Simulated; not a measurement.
CdTe (wurtzite, P6_3mc) under volume change, PBE in a plane-wave PAW code, shape and atoms relaxed at each volume.

| V (Å³/atom) | E − E(relaxed) (meV/atom) | P (GPa) | gap on the k-mesh (eV) |
|---|---|---|---|
| 33.005 | 38.4 | 4.12 | 0.90 |
| 34.093 | 16.0 | 2.51 | 0.81 |
| 35.181 | 3.8 | 1.14 | 0.71 |
| 36.269 | 0.0 | 0.00 | 0.62 |
| 37.357 | 3.4 | -0.96 | 0.53 |
| 38.445 | 12.7 | -1.77 | 0.44 |
| 39.534 | 27.1 | -2.45 | 0.36 |

### Question
What does a third-order Birch–Murnaghan fit give for V₀, B₀ and B′?

### Answer
V₀ = 36.27 Å³/atom, B₀ = 34.9 GPa, B′ = 4.7.

### Question
How does the gap respond to pressure near equilibrium?

### Answer
dE_g/d ln V ≈ -3.0 eV, so dE_g/dP = −(dE_g/d ln V)/B₀ ≈ 86 meV/GPa (for the gap sampled on this mesh).

The workflow started from a Materials Project entry (that database holds measured and hypothetical structures alike); the Crystallography Open Database copy checked does not list it. It is not the phase usual at ambient conditions (space group No. 216). Symmetry was held in the PBE relaxation; its stability against distortions is not shown here. Scalar-relativistic: spin–orbit coupling is off unless named, which matters more the heavier the elements.

Potentials: the later of the program's two PAW sets.
